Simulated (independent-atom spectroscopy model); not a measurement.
# X-ray reflectivity of Si₃N₄ / Ir / Si

Calculated: specular X-ray reflectivity by Parratt recursion with Névot-Croce roughness and Henke factors; no beam divergence or background; θ is the grazing angle of incidence, not 2θ. Photon energy 8047.8 eV; layers from the top.

| layer | density (g/cm³) | thickness (nm) | roughness of its top (nm) |
| --- | --- | --- | --- |
| Si₃N₄ | 2.77 | 45.4 | 0.27 |
| Ir | 21.72 | 2.02 | 0.41 |
| Si | 2.33 | substrate | 0.54 |

(θ (°), log₁₀ R): (0.070, 0.00), (0.090, -0.01), (0.110, -0.01), (0.130, -0.01), (0.150, -0.01), (0.170, -0.01), (0.190, -0.02), (0.210, -0.02), (0.230, -0.04), (0.250, -0.18), (0.270, -0.20), (0.290, -0.34), (0.310, -0.54), (0.330, -0.31), (0.350, -0.50), (0.370, -0.72), (0.390, -0.50), (0.410, -0.53), (0.430, -0.78), (0.450, -0.80), (0.470, -0.66), (0.490, -0.71), (0.510, -0.92), (0.530, -0.97), (0.550, -0.84), (0.570, -0.86), (0.590, -1.04), (0.610, -1.14), (0.630, -1.04), (0.650, -1.01), (0.670, -1.13), (0.690, -1.29), (0.710, -1.24), (0.730, -1.17), (0.750, -1.23), (0.770, -1.39), (0.790, -1.44), (0.810, -1.36), (0.830, -1.35), (0.850, -1.47), (0.870, -1.61), (0.890, -1.57), (0.910, -1.51), (0.930, -1.56), (0.950, -1.71), (0.970, -1.78), (0.990, -1.71), (1.010, -1.69), (1.030, -1.79), (1.050, -1.94), (1.070, -1.93), (1.090, -1.86), (1.110, -1.89), (1.130, -2.03), (1.150, -2.14), (1.170, -2.08), (1.190, -2.04), (1.210, -2.11), (1.230, -2.28), (1.250, -2.33)

The reflectivity stays below one half from 0.29° on. Away from its ends the grid shows 11 minima deeper than 0.02 in log₁₀ R, and log₁₀ R is -2.3 at 1.25°.
